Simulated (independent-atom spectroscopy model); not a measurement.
**Angle-resolved photoemission from 1.3 nm BaTiO₃ on SiC**

Model calculation of the angle-resolved photoelectron peak ratio of a uniform film on a substrate, with effective attenuation lengths from TPP-2M inelastic mean free paths (nominal band gaps) corrected for elastic scattering by the single-scattering albedo, Dirac-Hartree-Slater cross sections, magic-angle geometry in the dipole approximation. Angles are from the surface normal. Film BaTiO₃ (5.48 g/cm³) on SiC (3.21 g/cm³), photon energy 1486.7 eV, peaks Ba 3d5/2 (film) and C 1s (substrate).

Attenuation lengths: 1.23 nm for the film peak in the film, 1.91 nm for the substrate peak in the film and 2.32 nm in the substrate.

The ratio is R = R∞·[1 − exp(−d/(L_f cos θ))]/exp(−d/(L_s cos θ)), with L_f and L_s the first two lengths and R∞ = 3.987 the ratio of the bulk signals, which holds the third.

| emission angle (°) | film/substrate ratio |
| --- | --- |
| 0 | 5.13 |
| 10 | 5.23 |
| 20 | 5.54 |
| 30 | 6.16 |
| 40 | 7.24 |
| 45 | 8.08 |
| 50 | 9.25 |
| 55 | 11.0 |
